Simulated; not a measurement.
**Guessed and relaxed cells of Mn₂Ge**

A trial structure of Mn₂Ge was built thus: random cell by space group and Wyckoff sites (P4_2mc, No. 105). Lengths were set from tabulated atomic sizes, so they are only a guess.

start.cif

```cif
data_structure
_symmetry_space_group_name_H-M 'P4_2mc'
_symmetry_Int_Tables_number 105
_cell_length_a 3.3899
_cell_length_b 3.3899
_cell_length_c 8.0482
_cell_angle_alpha 90.000
_cell_angle_beta 90.000
_cell_angle_gamma 90.000
_cell_volume 92.49
loop_
_atom_site_label
_atom_site_type_symbol
_atom_site_symmetry_multiplicity
_atom_site_Wyckoff_symbol
_atom_site_fract_x
_atom_site_fract_y
_atom_site_fract_z
_atom_site_occupancy
Mn1 Mn 2 c 0.00000 0.50000 0.93010 1
Mn2 Mn 2 b 0.50000 0.50000 0.68549 1
Ge1 Ge 2 c 0.00000 0.50000 0.45283 1
```

Level of theory: DFT PBE, scalar-relativistic, plane waves, PAW. Cutoff 420 eV, Gaussian smearing, Γ-centred meshes. Cell and atoms relax first on a coarse mesh and then on a finer one. In between, the cell is made exact in the group found at 0.06 Å. In metals the finer mesh still leaves noise of several meV/atom or more. The steps can't lower the symmetry of their start. Collinear spin, starting moments Mn 4.0 (×4) μB.

end.cif

```cif
data_structure
_symmetry_space_group_name_H-M 'P4_2/mmc'
_symmetry_Int_Tables_number 131
_cell_length_a 3.4790
_cell_length_b 3.4790
_cell_length_c 7.7880
_cell_angle_alpha 90.000
_cell_angle_beta 90.000
_cell_angle_gamma 90.000
_cell_volume 94.26
loop_
_atom_site_label
_atom_site_type_symbol
_atom_site_symmetry_multiplicity
_atom_site_Wyckoff_symbol
_atom_site_fract_x
_atom_site_fract_y
_atom_site_fract_z
_atom_site_occupancy
Mn1 Mn 2 d 0.00000 0.50000 0.50000 1
Mn2 Mn 2 f 0.50000 0.50000 0.25000 1
Ge1 Ge 2 c 0.00000 0.50000 0.00000 1
```

The symmetry goes from P4_2mc (No. 105) to P4_2/mmc (No. 131). The volume per atom grows by 1.9 %, from 15.4 to 15.7 Å³. The shortest distance goes from 2.40 Å (Mn–Ge) to 2.46 Å (Mn–Ge). The end is written in a standard setting, so origin, axes and order of atoms can differ from the start's.

* Volume per atom: 15.71 Å³
* Density: 6.43 g/cm³
* Gap on the 12×12×6 mesh of the 6-atom cell: 0 eV (a metal)
* Net moment per atom: 1.86 μB
* Moment by site: Mn 2.3 (×2), 3.0 (×2) μB

The last run used collinear spin and Gaussian smearing of 0.10 eV. Another magnetic order may lie lower. Symmetry constrained the relaxation, so the result can be a saddle point. In all, the 3 runs took 5.1 min on 4 threads of AMD EPYC (Zen 3), with other jobs on the host. Site moments count only spheres around the atoms; the net moment includes the space between them.
